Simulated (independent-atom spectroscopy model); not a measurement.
# YbAl₂: electron backscattering and penetration

Material: YbAl₂, density 5.949 g/cm³ (from a DFT-relaxed cell). Monte Carlo simulation with 6000 electron tracks, free-atom Dirac elastic cross sections and the Joy-Luo stopping power; no straggling, secondaries or channelling.

Beam tilt 0° from the normal.

| beam (keV) | backscatter coefficient | mean exit energy / beam energy | depth holding 99 % of tracks (nm) | median deposition depth (nm) | radius holding 90 % of exits (nm) |
| --- | --- | --- | --- | --- | --- |
| 3 | 0.35 | 0.72 | 96 | 28 | 43 |
| 7 | 0.37 | 0.72 | 320 | 93 | 160 |
| 30 | 0.41 | 0.74 | 3100 | 920 | 1700 |

Run: 1.0 s of CPU time on 1 thread of Intel(R) Xeon(R) Processor @ 2.60GHz (shared host), peak memory 0.87 GiB.
